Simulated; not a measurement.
A starting guess for Bi:

```
CELL_PARAMETERS angstrom
      2.27160     1.31151     3.96008
     -2.27160     1.31151     3.96008
      0.00000    -2.62302     3.96008
ATOMIC_POSITIONS crystal
  Bi 0.23700 0.23700 0.23700
  Bi 0.76300 0.76300 0.76300
```

Task: What pressure and largest force component does plane-wave PAW PBE+D3(BJ) find here?

Result: -1.1 GPa and 0.12 eV/Å.

Task: Cell and atoms are relaxed under the start's symmetry. What changes?

Result: The volume shrinks by 2.3 % and the energy changes by -3 meV/atom; space group R-3m. Structure at the end of this first relaxation, on a coarse k-mesh:
```
CELL_PARAMETERS angstrom
      2.26606     1.30831     3.88935
     -2.26606     1.30831     3.88935
      0.00000    -2.61662     3.88935
ATOMIC_POSITIONS crystal
  Bi 0.23695 0.23695 0.23695
  Bi 0.76305 0.76305 0.76305
```

The PBE+D3(BJ) relaxation kept the symmetry of its start. The pairwise dispersion correction was not fitted to metals. Spin–orbit coupling is left out wherever it is not named.

Potentials: the later of the program's two PAW sets.
